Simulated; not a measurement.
# Data sheet: SnMo2N (DFT)

SnMo2N:
```xyz
8
Lattice="3.2178 0.0000 0.0000 -1.6089 2.7867 0.0000 0.0000 0.0000 12.9224" Properties=species:S:1:pos:R:3 pbc="T T T"
Sn     0.0000     1.8578     9.6918
Sn     1.6089     0.9289     3.2306
Mo     0.0000     1.8578     0.9886
Mo     1.6089     0.9289     7.4498
Mo     1.6089     0.9289    11.9338
Mo     0.0000     1.8578     5.4726
N      0.0000     0.0000     0.0000
N      0.0000     0.0000     6.4612
```

Space group P6_3/mmc (No. 194); conventional cell a = b = 3.2178 Å, c = 12.9224 Å, α = β = 90.00°, γ = 120.00°.

Method: the unnamed program at the PBEsol level (PAW). Geometry: relaxed at this level of theory. Other levels are named where they apply.

### Cell and energy

| Quantity | Result |
|---|---|
| Volume per atom | 14.48 Å³ |
| Density | 9.30 g/cm³ |
| Formation energy from the elements (no fitted shifts) | -0.14 eV/atom |

### Electronic structure

| Item | Result |
|---|---|
| Electronic character | metallic (no gap) |
| Density of states at the Fermi level | 0.71 states/eV per atom (mean over ±0.08 eV) |

### Magnetism

| Item | Value |
|---|---|
| Magnetic order | non-magnetic (starting moments vanished) |

### Mechanics

| Item | Value |
|---|---|
| Bulk modulus (Birch–Murnaghan fit) | 189 GPa |
| Pressure derivative B′ | 5.8 |
| Elastic constants (relaxed ions, GPa) | C11 = 230, C12 = 205, C13 = 138, C33 = 321, C44 = 52.7 |
| Mechanical stability | stable (all eigenvalues of C positive) |
| Hill bulk and shear moduli | 194 and 34.1 GPa |
| Young's modulus | 96.5 GPa |
| Poisson's ratio | 0.42 |
| Debye temperature from the elastic constants | 265 K |

The start of the workflow was typed in or built on a structure type; neither database checked (COD, Materials Project) lists it. Whether it is the stable phase at ambient conditions was not checked. The PBEsol relaxation kept the symmetry of its start; its stability against distortions is not shown here. The workflow began spin-polarised and lost its moments. As this level gives no gap, shear constants depend on the k-mesh and smearing (Fermi–Dirac, 0.1 eV here). The references are the lowest solids computed at this level, not always the standard phases (solids in place of the gases). Scalar-relativistic: spin–orbit coupling is off unless named, which matters more the heavier the elements.

Potentials: the earlier of the program's two PAW sets. The files were generated under PBE; for other functionals the program regenerates the frozen cores, and for LDA and PBEsol the local potential too.
